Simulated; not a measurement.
ZnO (NiAs type, space group No. 194), DFT-r²SCAN with PAW potentials, all energies at zero smearing, with the estimated change up to a 700 eV cutoff added, with one set of potentials and settings (totals compare only within such a set). Cell of 4 atoms (2 Zn, 2 O): -7789.078 eV.

```csv
element,reference phase,E (eV/atom)
Zn,"P6_3/mmc, 2 atoms in the cell",-3325.6729
O,"C2/m, 4 atoms in the cell, spin-polarised",-566.0281
```

Formation energy per atom, worked out: (-7789.078 − 2×(-3325.6729) − 2×(-566.0281))/4 = -1.419 eV/atom (-137 kJ per mol of atoms), at 0 K, without zero-point energy or fitted corrections.

The start of the workflow was typed in or built on a structure type; the Crystallography Open Database copy checked does not list it. It is not the phase usual at ambient conditions (space group No. 186). The cell was relaxed with r²SCAN under the symmetry of its start; whether a distortion lowers the energy is not shown. The references are the lowest solids computed at this level, not always the standard phases (solids in place of the gases).

Potentials: the later of the program's two PAW sets.
